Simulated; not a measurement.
The cell is the one relaxed in the Materials Project (mp-503), not relaxed further here; entries there can be hypothetical.

ThS: DFT, LDA, all-electron LAPW, scalar-relativistic.

```yaml
crystal:
  lattice:
    - [0.0, 2.8613279742, 2.8613279742]
    - [2.8613279742, 0.0, 2.8613279742]
    - [2.8613279742, 2.8613279742, 0.0]
  atoms:
    - { symbol: Th, position: [0.5, 0.5, 0.5] }
    - { symbol: S, position: [0.0, 0.0, 0.0] }
kpoints:
  mp_grid: { grid: [10, 10, 10] }
  band_path:
    path:
      - [0.0, 0.0, 0.0]
      - [0.5, 0.0, 0.5]
      - [0.625, 0.25, 0.625]
      - [0.375, 0.375, 0.75]
      - [0.0, 0.0, 0.0]
      - [0.5, 0.5, 0.5]
      - [0.5, 0.25, 0.75]
      - [0.5, 0.0, 0.5]
    npoints: 8
scf:
  occupations: { method: fermi_dirac, width: 0.05 }
hamiltonian:
  xc: lda
  pseudopotentials: { kind: all_electron, lapw: { basis_error: 0.00025 } }
output:
  forces: true
  stress: true
  eigenvalues: true
  populations: true
  dos: { projected: true, de: 0.2, e_range: [-14, 8] }
```

Output:

```
Th: projections on atomic orbitals take those of the free atom 1s2 2s2 2p6 3s2 3p6 3d10 4s2 4p6 4d10 4f14 5s2 5p6 5d10 5f0 6s2 6p6 6d2 7s2, of charge +0.00 (hamiltonian.pseudopotentials.projection_atoms)
S: projections on atomic orbitals take those of the free atom 1s2 2s2 2p6 3s2 3p4, of charge +0.00 (hamiltonian.pseudopotentials.projection_atoms)
LAPW: plane waves up to 7.411 Å⁻¹, error target 2.5e-4 eV per atom; small_component_spin mean_spin; S in spheres of 1.304 Å, 14 of its electrons in bands, Dirac shells []; Th in spheres of 1.558 Å, 30 of its electrons in bands, Dirac shells []
Engine: dft
Pseudopotentials: kind: all_electron
Pseudopotential: Th, LAPW, valence charge 30, Koelling and Harmon's equation, gaussian nucleus
Pseudopotential: S, LAPW, valence charge 14, Koelling and Harmon's equation, gaussian nucleus
Functional definition: SPW92
  exchange = slater_x
  correlation = pw_c
Crystal: 2 atoms, lattice volume = 46.853 Å³
Basis set: ecut = 209.2397714583504 eV, 331 PW (Γ), exchange–correlation at level 2
Bands: 27, of which v1, the nominal top of the filled ones, is band 22 counted from 1 (21 counted from 0)
Symmetry: 48 space group operations
Space group: Fm-3m (ITA 225), of the structure as read, at distance tolerance 3.6e-5 Å
k-points: 47 of 1000
Non-local potential: Th, projectors of the file, none
Non-local potential: S, projectors of the file, none
Initial density: superposition of atomic densities (chi_scale 0.1, normalization cell, long waves kept (reshape's long-wave potential 0.00 eV rms))
Initial wavefunctions: plane waves of lowest kinetic energy (no species holds an atomic orbital)
Functional: x = slater, c = lda
iter 1 solved again at ethr=5.73e-4 eV; its pass at ethr=1.00e-1 eV (dr2=2.52e-1 eV) is discarded
SCF iter   1: F=—  HF=-729776.055524 eV  |F-HF|=—  |Δ(HF+E_count)|=         —  Δρ=1.72e-2  dr2=2.52e-1  ethr=5.73e-4  ⟨swp⟩=2.5  Hψ=8470  notcnv=0
preconditioner: auto → Kerker (q_TF=auto, 2.700 Å⁻¹)  [metal: Δε(μ)=0.034 eV  Ē_g=11.948 eV  σ=0.050 eV  W_gap=0.17  n_scr=14 (ndim 8)  ℏωp=21.7 eV  f_vac=0.000  D(μ)=1.40/eV (n_scr^D=14)]
SCF iter   2: F=—  HF=-729775.971696 eV  |F-HF|=—  |Δ(HF+E_count)|=   8.38e-2  Δρ=1.28e-2  dr2=1.61e-1  ethr=5.73e-4  ⟨swp⟩=2.7  Hψ=4192  notcnv=0
SCF iter   3: F=—  HF=-729775.936840 eV  |F-HF|=—  |Δ(HF+E_count)|=   3.49e-2  Δρ=5.28e-3  dr2=2.68e-2  ethr=3.66e-4  ⟨swp⟩=2.0  Hψ=4136  notcnv=0
SCF iter   4: F=—  HF=-729775.932629 eV  |F-HF|=—  |Δ(HF+E_count)|=   4.21e-3  Δρ=3.81e-3  dr2=1.56e-2  ethr=6.10e-5  ⟨swp⟩=2.0  Hψ=4022  notcnv=0
iter 5 solved again at ethr=8.93e-7 eV; its pass at ethr=3.54e-5 eV (dr2=3.93e-4 eV) is discarded
SCF iter   5: F=—  HF=-729775.930202 eV  |F-HF|=—  |Δ(HF+E_count)|=         —  Δρ=9.58e-4  dr2=4.01e-4  ethr=8.93e-7  ⟨swp⟩=2.7  Hψ=6677  notcnv=0
the basis was enlarged: its passes take 153.6 KiB over the memory plan, 1 of 1 planned eigensolver slots
SCF iter   6: F=—  HF=-729775.929793 eV  |F-HF|=—  |Δ(HF+E_count)|=   4.08e-4  Δρ=2.45e-4  dr2=4.43e-5  ethr=8.93e-7  ⟨swp⟩=3.0  Hψ=4101  notcnv=0
SCF iter   7: F=—  HF=-729775.929788 eV  |F-HF|=—  |Δ(HF+E_count)|=   5.73e-6  Δρ=1.27e-4  dr2=1.04e-5  ethr=1.01e-7  ⟨swp⟩=2.0  Hψ=3929  notcnv=0
SCF iter   8: F=—  HF=-729775.929786 eV  |F-HF|=—  |Δ(HF+E_count)|=   1.20e-6  Δρ=3.26e-5  dr2=9.15e-7  ethr=2.37e-8  ⟨swp⟩=2.0  Hψ=3929  notcnv=0
SCF iter   9: F=—  HF=-729775.929786 eV  |F-HF|=—  |Δ(HF+E_count)|=   1.78e-7  Δρ=1.22e-5  dr2=1.17e-7  ethr=2.08e-9  ⟨swp⟩=2.8  Hψ=4013  notcnv=0
SCF iter  10: F=-729775.929786 eV  HF=-729775.929786 eV  |F-HF|=1.71e-8  |Δ(HF+E_count)|=   1.86e-8  Δρ=4.29e-6  dr2=1.67e-8  ethr=2.65e-10  ⟨swp⟩=2.9  Hψ=3969  notcnv=0
SCF 1 converged in 10 iterations: F = -729775.929786 eV  dr2 = 1.67e-8
NSCF: frozen V_eff on 57 k-points
SCF converged after 10 iterations
Free energy (F): -729775.929786 eV
Harris-Foulkes:  -729775.929786 eV  (|F-HF|=1.71e-8)
Internal energy: -729775.919943 eV  (E = F + TS)
E sigma→0 (E₀):  -729775.924865 eV
Entropy (-TS):   -0.009843 eV (-4.921 meV/atom)
Fermi energy:    18.646349 eV
--- Per-component energies (eV) ---
  E_band       = -3244.914958
  E_kinetic    = 869045.926994
  E_xc         = -12741.669749
  E_electrostatic = -1586080.177188  (all electrons and nuclei)
  E_smearing   = -0.009843  (= −TS)
  E_closure    = 0.000000  (closes the sum)
  E_atoms      = -729759.211419  (free atoms, spherical and without spin; not in F)
  Σ components = -729775.929786   (vs F -729775.929786, Δ=0.00e0)
  Basis errors (estimates in eV, not in F): energy 1.4e-4 per atom: plane waves 1.3e-4 (7.2e-5 summed), levels above the bands 8.0e-11, relativity 4.2e-9, radial functions 1.0e-5, core shells 2.5e-7; eigenvalues (radial functions only) 4.6e-7; not estimated: angular momenta, meshes, grids; target (lapw.basis_error) 2.5e-4; muffin-tin radii S 1.304 Å, Th 1.558 Å
--- Forces (eV/Å), atoms counted from 1 ---
  atom   1  Th    -0.00000000    -0.00000000     0.00000000
  atom   2  S     -0.00000000     0.00000000     0.00000000
  max |Σ_I F_I| component: 1.25e-30 eV/Å
--- Stress (GPa, compression-positive) ---
       -6.108198      -0.000000      -0.000000
       -0.000000      -6.108198       0.000000
       -0.000000       0.000000      -6.108198
  P = ⅓ Tr σ = -6.1082 GPa (-61.082 kbar)
--- Band table (eV; the first three rows and the last of 47) ---
  k-point 0: bands = ["-257.1605", "-187.2997", "-164.8377", "-164.8377", "-164.8377", "-132.9955", "-132.9955", "-132.9955", "-65.5494", "-65.5494", "-65.5366", "-65.5366", "-65.5366", "-21.4108", "0.9600", "0.9600", "0.9600", "3.8381", "14.5258", "14.5258", "14.5258", "18.0768", "18.0768", "18.0768", "19.1862", "19.2698", "19.2698"]
  k-point 1: bands = ["-257.1605", "-187.2997", "-164.8377", "-164.8377", "-164.8377", "-132.9955", "-132.9955", "-132.9955", "-65.5494", "-65.5494", "-65.5366", "-65.5366", "-65.5366", "-21.4054", "0.7301", "0.9519", "0.9519", "4.1112", "14.1309", "14.3167", "14.3167", "17.9329", "18.2178", "18.2178", "19.5301", "19.5301", "19.6650"]
  k-point 2: bands = ["-257.1605", "-187.2997", "-164.8377", "-164.8377", "-164.8377", "-132.9955", "-132.9955", "-132.9955", "-65.5494", "-65.5494", "-65.5366", "-65.5366", "-65.5366", "-21.3912", "0.2534", "0.9310", "0.9310", "4.7068", "13.3046", "13.8618", "13.8618", "17.8803", "18.5986", "18.5986", "20.0207", "20.0207", "20.2465"]
  k-point 46: bands = ["-257.1605", "-187.2997", "-164.8377", "-164.8377", "-164.8377", "-132.9955", "-132.9955", "-132.9955", "-65.5494", "-65.5494", "-65.5366", "-65.5365", "-65.5365", "-21.3354", "0.1768", "0.3171", "0.3562", "4.7687", "13.0628", "14.4741", "14.5669", "17.5222", "18.8648", "20.2414", "20.3410", "20.3971", "20.6715"]
--- Löwdin populations: 2 sites ---
  site symbol       q [e]
     0     Th     89.9648
     1      S     15.9337
  spilling = 0.000958 (of n_electrons = 106.000000)
```

populations.tsv:

```
# site	symbol	l	j	q
# orbitals = lowdin
# n_electrons = 106.000000
# spilling = 0.000958
# projection_atom_Th: 1s2 2s2 2p6 3s2 3p6 3d10 4s2 4p6 4d10 4f14 5s2 5p6 5d10 5f0 6s2 6p6 6d2 7s2
# projection_atom_S: 1s2 2s2 2p6 3s2 3p4
0	Th	0_1S	-	2.000000
0	Th	0_2S	-	1.999996
0	Th	0_3S	-	1.999962
0	Th	0_4S	-	1.999689
0	Th	0_5S	-	1.997071
0	Th	0_6S	-	1.962121
0	Th	0_7S	-	0.409695
0	Th	1_2P	-	6.000000
0	Th	1_3P	-	5.999998
0	Th	1_4P	-	5.999987
0	Th	1_5P	-	5.999631
0	Th	1_6P	-	5.960740
0	Th	2_3D	-	9.999999
0	Th	2_4D	-	9.999990
0	Th	2_5D	-	9.999678
0	Th	2_6D	-	2.911581
0	Th	3_4F	-	13.999993
0	Th	3_5F	-	0.724684
1	S	0_1S	-	1.999824
1	S	0_2S	-	1.989226
1	S	0_3S	-	1.566141
1	S	1_2P	-	5.998650
1	S	1_3P	-	4.379815
```

Run time: the run behind this (2 atoms in its input) took 31 s on one thread (processor not recorded). The program was a development build.
